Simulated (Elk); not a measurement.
Momentum density of Mg2NCl (R-3m)

```
CELL_PARAMETERS angstrom
1.66067 0.95879 6.00298
-1.66067 0.95879 6.00298
0.00000 -1.91757 6.00298
ATOMIC_POSITIONS crystal
Mg 0.22282 0.22282 0.22282
Mg 0.77719 0.77719 0.77719
N 0.50000 0.50000 0.50000
Cl 0.00000 0.00000 0.00000
```

Conventional cell: a = 3.321 Å, b = 3.321 Å, c = 18.009 Å, α = 90.00°, β = 90.00°, γ = 120.00°. Mg (atom 1) is surrounded by 3 N at 2.17 Å. Around N (atom 3) lie 6 Mg at 2.17 Å. Cl (atom 4) has 6 Mg at 2.76 Å as nearest neighbours.

Level of theory, where no other is named: LDA, all-electron APW+lo in Elk 11.2.3 with local patches, scalar-relativistic. k mesh 8×8×8, Fermi-Dirac smearing of 0.027 eV, RKmax 7.5. Cell and positions are as listed in the database, not relaxed. This phase needn't be the one found at ambient conditions.

The momentum density of the 32 electrons in bands (cores left out) is summed up to 8 bohr⁻¹ and integrated over planes: J(p) = ∬ ρ(p) d²p⊥, in electrons a cell per bohr⁻¹, impulse approximation, no correlation correction.

(1) What are the directional profiles (Cartesian directions)?

(2) How many electrons have |p| along the first direction under 4 bohr⁻¹, and how large is the anisotropy?

(3) What does TB-mBJ change at p = 0?

Answers

(1) 

```csv
p (bohr⁻¹),J[x],J[y],J[z]
0.00,12.354,12.389,12.588
0.25,11.999,11.921,12.124
0.50,10.416,10.528,10.711
0.75,8.326,8.339,8.272
1.00,6.025,5.866,5.639
1.25,3.995,4.076,3.944
1.50,3.014,3.064,3.049
1.75,2.417,2.410,2.406
2.00,1.956,1.916,1.916
2.25,1.539,1.538,1.538
2.50,1.234,1.243,1.236
2.75,1.001,1.008,1.001
3.00,0.822,0.818,0.813
3.25,0.665,0.664,0.660
3.50,0.539,0.540,0.537
3.75,0.440,0.441,0.438
4.00,0.364,0.361,0.359
```

(2) Twice the area under J[x] is 30.37 (the cutoff trims the planes, and the coarse grid in p adds an error of a per cent or so) of 32; the rest lies at higher momentum, in the tails that orthogonality to the cores and any tightly bound shells give, or beyond the cutoff. Against J[x], the largest difference is J[z] − J[x] near p = 1.00, -0.386, or -3.1 % of J(0).

(3) J[x](0) goes from 12.354 to 12.140.

Known limits: this read-out of Elk was held against a second program or published values on a few crystals only; momentum cutoff trims the tails of tight shells.

Run times: of two timed runs behind this (inputs of 4 atoms), the shorter took 3.2 min of wall time and the longer 3.3 min, on 2 threads of Arm Neoverse V1. Launch command: `OMP_NUM_THREADS=2 elk`. The hosts were shared with other jobs.
